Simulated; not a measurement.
Ga₂O₃:
Space group R-3c, hexagonal axes (No. 167); a = b = 4.9846 Å, c = 13.4404 Å, α = β = 90.00°, γ = 120.00°

```json
[
 {"atom": "Ga", "site": "12c", "symmetry": "3.", "x": "0.0000", "y": "0.0000", "z": "0.1446"},
 {"atom": "O", "site": "18e", "symmetry": ".2", "x": "0.3036", "y": "0.3036", "z": "0.7500"}
]
```
(The calculation used a cell of 10 atoms; values per cell refer to that cell.)

Relaxed at zero pressure with r²SCAN in a plane-wave PAW code.

Q: The volume is lowered by 6 % and shape and atoms relax at that volume. What pressure results, and how do the axes share the change?

A: 16.6 GPa; a -1.8 %, b -1.8 %, c -2.5 %; the energy rises by 28 meV/atom.

Q: The gap sampled on the k-mesh is 3.57 eV before. And after?

A: 4.28 eV.

Q: Give the new structure.

A: 
Space group R-3c, hexagonal axes (No. 167); a = b = 4.8944 Å, c = 13.1038 Å, α = β = 90.00°, γ = 120.00°

| atom | site | symmetry | x | y | z |
|---|---|---|---|---|---|
| Ga | 12c | 3. | 0.0000 | 0.0000 | 0.1443 |
| O | 18e | .2 | 0.3035 | 0.3035 | 0.7500 |

The phase is kept; no other phase was compared at this pressure.

Symmetry was held in the r²SCAN relaxation; of distortions, only those at the zone centre were tested. Spin–orbit coupling is left out wherever it is not named.

Potentials: the earlier of the program's two PAW sets. The files were generated under PBE; for other functionals the program regenerates the frozen cores, and for LDA and PBEsol the local potential too.
